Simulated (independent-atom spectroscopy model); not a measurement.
Simulated microprobe data: single-scattering Monte Carlo (8000 tracks, Dirac elastic cross sections, Joy-Luo stopping), k-ratios against notional pure-element standards, absorption on the way out, no fluorescence or Coster-Kronig feeding. H to Be give no line.

Q: At 20 keV and take-off angle 52.5° a compound of density 7.59 g/cm³ gives the k-ratios Ce Lα 0.159, Co Kα 0.665, Si Kα 0.0887. It holds only these elements. What is its simplest formula?

A: The composition follows by iterating the matrix correction: CeCo₉Si₄, with mass fractions Ce 17.9 %, Co 67.7 %, Si 14.4 %. The matrix corrections, mass fraction over k-ratio, are Ce 1.13, Co 1.02, Si 1.62; the escaping fractions of the generated X-rays are Ce 0.94, Co 0.96, Si 0.48.

Run: 0.94 s of CPU time on 1 thread of Intel(R) Xeon(R) Processor @ 2.60GHz (shared host), peak memory 0.87 GiB. The time includes the standards where they had not yet been cached.
